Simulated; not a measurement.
A starting guess for Bi2Se3:

```
CELL_PARAMETERS angstrom
      2.04314     1.17961     9.48444
     -2.04314     1.17961     9.48444
      0.00000    -2.35921     9.48444
ATOMIC_POSITIONS crystal
  Bi 0.39900 0.39900 0.39900
  Bi 0.60100 0.60100 0.60100
  Se 0.00000 0.00000 0.00000
  Se 0.20800 0.20800 0.20800
  Se 0.79200 0.79200 0.79200
```

Q: What pressure and largest force component does LDA in a plane-wave PAW code find here?

A: -1.7 GPa and 0.91 eV/Å.

Q: Cell and atoms are relaxed under the start's symmetry. What changes?

A: The volume shrinks by 1.2 % and the energy changes by -21 meV/atom; space group R-3m. Structure at the end of this first relaxation, on a coarse k-mesh:
```
CELL_PARAMETERS angstrom
      2.05320     1.18542     9.28148
     -2.05320     1.18542     9.28148
      0.00000    -2.37083     9.28148
ATOMIC_POSITIONS crystal
  Bi 0.40146 0.40146 0.40146
  Bi 0.59854 0.59854 0.59854
  Se 0.00000 0.00000 0.00000
  Se 0.20908 0.20908 0.20908
  Se 0.79092 0.79092 0.79092
```

The cell was relaxed with LDA under the symmetry of its start. A crystal of weakly bound layers computed without a dispersion correction: the cell and the soft elastic constants depend strongly on that. Scalar-relativistic: spin–orbit coupling is off unless named, which matters more the heavier the elements.

Potentials: the later of the program's two PAW sets.
